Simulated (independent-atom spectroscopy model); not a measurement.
Calculated by the mixture rule from the Elam, Ravel and Sieber tables (narrow beam). Densities come from database cells, mostly DFT-relaxed, and some compounds are hypothetical. Photon energy 80 keV.

Problem. Order these materials by narrow-beam half-value layer (mm), smallest first.
A. LaSn₂Pd (7.886 g/cm³)
B. Ba₂HoCoCu₂O₇ (6.879 g/cm³)
C. Gd₄MgRu (7.536 g/cm³)
D. HoRh₂ (12.032 g/cm³)
E. TaO₂ (9.808 g/cm³)
F. Zr₅Sn₄ (7.692 g/cm³)

Solution. E (0.109), D (0.141), C (0.186), A (0.271), B (0.327), F (0.377).
